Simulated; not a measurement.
ZrO2:
```cif
data_O8Zr4
_chemical_formula_sum 'Zr4 O8'
_space_group_name_H-M_alt 'Pnma'
_space_group_IT_number 62
_space_group_name_Hall '-P 2ac 2n'
_cell_length_a 7.64587
_cell_length_b 3.42486
_cell_length_c 5.39379
_cell_angle_alpha 90.000
_cell_angle_beta 90.000
_cell_angle_gamma 90.000
loop_
_atom_site_label
_atom_site_type_symbol
_atom_site_symmetry_multiplicity
_atom_site_Wyckoff_symbol
_atom_site_fract_x
_atom_site_fract_y
_atom_site_fract_z
_atom_site_occupancy
Zr1 Zr 4 c 0.33016 0.25000 0.35679 1
O1 O 4 c 0.10997 0.25000 0.10888 1
O2 O 4 c 0.14275 0.25000 0.63058 1
```

Relaxed at zero pressure with PBEsol in a plane-wave PAW code.

**Question.** The volume is raised by 9 % and shape and atoms relax at that volume. What pressure results, and how do the axes share the change?

**Answer.** -11.5 GPa; a 3.1 %, b 2.8 %, c 2.9 %; the energy rises by 42 meV/atom.

**Question.** The gap sampled on the k-mesh is 4.14 eV before. And after?

**Answer.** 3.99 eV.

**Question.** Give the new structure.

**Answer.** 
Space group Pnma (No. 62); a = 7.8829 Å, b = 3.5194 Å, c = 5.5492 Å, α = β = γ = 90.00°

| atom | site | symmetry | x | y | z |
|---|---|---|---|---|---|
| Zr | 4c | .m. | 0.3303 | 0.2500 | 0.3697 |
| O | 4c | .m. | 0.1046 | 0.2500 | 0.1165 |
| O | 4c | .m. | 0.1576 | 0.2500 | 0.6501 |

The phase is kept; no other phase was compared at this pressure.

The first step of the workflow began from a Materials Project structure, measured or hypothetical; the Crystallography Open Database copy checked does not list it. It is not the phase usual at ambient conditions (space group No. 14). The PBEsol relaxation kept the symmetry of its start; whether a distortion lowers the energy is not shown. The run is not spin-polarised. Scalar-relativistic: spin–orbit coupling is off unless named, which matters more the heavier the elements.

Potentials: the later of the program's two PAW sets.
